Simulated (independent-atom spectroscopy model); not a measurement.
Calculated thin-foil intensities (RBEB ionisation, xraylib yields and rates) for an ideal detector. Only a fixed set of main lines is modelled (Kα, Kβ; from Sc Lℓ, Lη, Lα, Lβ1-4,6,15, Lγ1-3; from Gd Mα and Mβ, which are rough), and Siegbahn partners within 80 eV are merged at their weighted mean. Lines under 0.5 % are left out. Conditions: 200 keV beam, spectrum up to 10 keV.

Question: Every element of the compound shows at least one peak. Which elements are present, and in what ratio?

```tsv
energy (keV)	relative intensity
0.395	0.74
0.452	1.8
0.458	0.67
2.050	100.0
2.127	46.6
4.509	8.2
4.932	1.1
8.266	3.2
9.362	6.6
9.443	57.8
9.975	0.64
```

In this model the signal per atom, relative to the largest, is 0.658 for the peak at 4.509, 1.00 for the peak at 2.050.

Answer: TiPt₈. Assignments: 0.395 Ti Lℓ, 0.452 Ti Lα1,2, 0.458 Ti Lβ1, 2.050 Pt Mα1,2, 2.127 Pt Mβ, 4.509 Ti Kα1,2, 4.932 Ti Kβ1,3, 8.266 Pt Lℓ, 9.362 Pt Lα2, 9.443 Pt Lα1, 9.975 Pt Lη. Intensity over signal per atom gives Ti 8.2/0.658 ≈ 12, Pt 100.0/1.00 ≈ 100, in the ratio 1 : 8.
